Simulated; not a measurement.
P$_{2}$Ru:
```cif
data_P4Ru2
_chemical_formula_sum 'Ru2 P4'
_space_group_name_H-M_alt 'P 1'
_space_group_IT_number 1
_cell_length_a 5.14035
_cell_length_b 5.92163
_cell_length_c 2.90014
_cell_angle_alpha 90.000
_cell_angle_beta 90.000
_cell_angle_gamma 90.000
loop_
_space_group_symop_operation_xyz
  'x, y, z'
loop_
_atom_site_label
_atom_site_type_symbol
_atom_site_fract_x
_atom_site_fract_y
_atom_site_fract_z
_atom_site_occupancy
Ru1 Ru 0.00000 0.00000 0.00000 1
Ru2 Ru 0.50000 0.50000 0.50000 1
P1 P 0.16237 0.37254 0.00000 1
P2 P 0.83763 0.62746 0.00000 1
P3 P 0.66237 0.12746 0.50000 1
P4 P 0.33763 0.87254 0.50000 1
```

Relaxed with PBE.

Problem. Which orbitals make up the states near the band edges in plane-wave PAW PBE?

Solution. Top 1 eV of the valence band: Ru 4d 55 %, P 3p 39 %. Bottom 1 eV of the conduction band: Ru 4d 55 %, P 3p 38 %. Projections are on Löwdin-orthogonalised atomic valence shells; empty p or d shells of many metals are not among them.

Problem. Tabulate the density of states.

Solution. States/eV per cell of 6 atoms, in 0.25 eV bins, energy from the valence-band maximum.

```
E (eV)  total  P 3p  Ru 4d  P 3s
------  -----  ----  -----  ----
-7.87    0.34  0.07   0.02  0.23
-7.62    0.01  0.00   0.00  0.01
-7.37    0.00  0.00   0.00  0.00
-7.12    0.00  0.00   0.00  0.00
-6.87    0.00  0.00   0.00  0.00
-6.62    0.06  0.04   0.02  0.00
-6.37    0.69  0.47   0.18  0.02
-6.12    2.28  1.59   0.51  0.07
-5.87    3.00  2.03   0.74  0.10
-5.62    3.91  2.48   1.13  0.13
-5.37    3.49  2.18   1.04  0.10
-5.12    3.24  1.91   1.06  0.10
-4.87    4.24  2.32   1.60  0.16
-4.62    4.10  2.09   1.69  0.17
-4.37    3.04  1.38   1.45  0.12
-4.12    4.12  1.86   1.99  0.14
-3.87    4.15  1.97   1.86  0.16
-3.62    3.99  1.90   1.76  0.16
-3.37    5.06  2.34   2.34  0.17
-3.12    5.34  2.23   2.73  0.17
-2.87    3.83  1.70   1.81  0.16
-2.62    4.66  1.85   2.41  0.21
-2.37    4.47  1.67   2.46  0.18
-2.12    5.02  1.75   2.92  0.17
-1.87    7.26  2.10   4.63  0.24
-1.62    7.06  1.94   4.64  0.24
-1.37    5.87  1.63   3.87  0.17
-1.12    5.41  1.77   3.28  0.16
-0.87    6.28  2.60   3.26  0.17
-0.62    5.99  2.26   3.39  0.15
-0.37    5.14  1.86   3.01  0.11
-0.12    0.30  0.17   0.12  0.01
0.13     0.00  0.00   0.00  0.00
0.38     0.00  0.00   0.00  0.00
0.63     0.30  0.12   0.17  0.01
0.88     0.95  0.39   0.51  0.03
1.13     2.97  1.13   1.64  0.14
1.38     3.58  1.36   1.94  0.16
1.63     2.78  1.23   1.31  0.13
1.88     1.35  0.76   0.46  0.08
2.13     1.07  0.64   0.28  0.11
2.38     1.28  0.67   0.38  0.17
2.63     2.30  0.99   0.80  0.36
2.88     4.96  2.21   1.70  0.60
3.13     6.63  2.87   2.36  0.79
3.38     3.39  1.68   1.01  0.32
3.63     2.83  1.50   0.71  0.25
3.88     3.58  1.94   0.82  0.32
4.13     2.78  1.57   0.55  0.26
4.38     3.07  1.86   0.49  0.29
4.63     3.23  2.09   0.43  0.29
4.88     2.69  1.74   0.37  0.20
5.13     3.09  1.97   0.42  0.20
5.38     3.43  2.18   0.48  0.19
```

Space group Pnnm. The workflow started from an entry of the Crystallography Open Database (COD). Its standing as an ambient phase is unchecked. Symmetry was held in the PBE relaxation; whether a distortion lowers the energy is not shown. The run is not spin-polarised. Scalar-relativistic: spin–orbit coupling is off unless named, which matters more the heavier the elements.

Potentials: the later of the program's two PAW sets.
